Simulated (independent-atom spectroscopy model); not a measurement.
X-ray reflectivity of ZrO₂ / Al₂O₃

Calculated: specular X-ray reflectivity by Parratt recursion with Névot-Croce roughness and Henke factors; no beam divergence or background; θ is the grazing angle of incidence, not 2θ. Photon energy 10000 eV; layers from the top.

| layer | density (g/cm³) | thickness (nm) | roughness of its top (nm) |
| --- | --- | --- | --- |
| ZrO₂ | 5.24 | 9.48 | 0.19 |
| Al₂O₃ | 3.95 | substrate | 0.28 |

```tsv
θ (°)	log₁₀ R
0.1	-0.01
0.15	-0.02
0.2	-0.03
0.25	-0.40
0.3	-0.87
0.35	-1.34
0.4	-1.84
0.45	-2.23
0.5	-2.37
0.55	-2.41
0.6	-2.50
0.65	-2.66
0.7	-2.89
0.75	-3.16
0.8	-3.35
0.85	-3.38
0.9	-3.36
0.95	-3.38
1	-3.48
1.05	-3.65
1.1	-3.86
1.15	-4.02
1.2	-4.06
1.25	-4.02
1.3	-4.00
1.35	-4.05
1.4	-4.17
1.45	-4.35
1.5	-4.51
1.55	-4.58
1.6	-4.55
1.65	-4.51
1.7	-4.52
1.75	-4.60
1.8	-4.74
1.85	-4.90
1.9	-5.00
1.95	-4.99
2	-4.95
2.05	-4.94
```

The reflectivity stays below one half from 0.25° on. Away from its ends the grid shows 3 minima deeper than 0.02 in log₁₀ R, and log₁₀ R is -4.9 at 2.05°.
